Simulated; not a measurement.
AlCl₃:
```cif
data_Al2Cl6
_chemical_formula_sum 'Al2 Cl6'
_space_group_name_H-M_alt 'P 1'
_space_group_IT_number 1
_cell_length_a 5.84192
_cell_length_b 5.84192
_cell_length_c 5.98902
_cell_angle_alpha 80.914
_cell_angle_beta 99.086
_cell_angle_gamma 60.038
loop_
_space_group_symop_operation_xyz
  'x, y, z'
loop_
_atom_site_label
_atom_site_type_symbol
_atom_site_fract_x
_atom_site_fract_y
_atom_site_fract_z
_atom_site_occupancy
Al1 Al 0.16656 0.16656 0.00000 1
Al2 Al 0.83344 0.83344 0.00000 1
Cl1 Cl 0.78093 0.21907 0.76678 1
Cl2 Cl 0.21907 0.78093 0.23322 1
Cl3 Cl 0.92944 0.42522 0.23124 1
Cl4 Cl 0.07056 0.57478 0.76876 1
Cl5 Cl 0.42522 0.92944 0.76876 1
Cl6 Cl 0.57478 0.07056 0.23124 1
```

Relaxed with LDA.

Decompose the optical modes at the zone centre into irreducible representations, and say which are infrared and Raman allowed.

Point group 2/m: Γ_opt = 6Ag + 4Au + 6Bg + 5Bu. Infrared: Au, Bu. Raman: Ag, Bg.

Assign frequencies (DFPT, DFT-LDA with PAW potentials; without the LO–TO term).

Bg 114, Ag 116, Bu 134, Ag 166, Bg 168, Bu 172, Au 174, Bg 203, Ag 207, Ag 245, Bg 246, Au 246, Bu 246, Au 302, Ag 303, Bg 326, Bu 333, Au 334, Ag 398, Bg 399, Bu 453 cm⁻¹.

Subscripts of B labels follow the axes of the standard setting.

Space group C2/m. The first step of the workflow began from a Materials Project structure, measured or hypothetical; the Crystallography Open Database files this formula in space group No. 12, but the cells were not matched. Its standing as an ambient phase is unchecked. The cell was relaxed with LDA under the symmetry of its start; its stability against distortions is not shown here. A crystal of weakly bound layers computed without a dispersion correction: the cell and the soft elastic constants depend strongly on that.

Potentials: the earlier of the program's two PAW sets. The files were generated under PBE; for other functionals the program regenerates the frozen cores, and for LDA and PBEsol the local potential too.
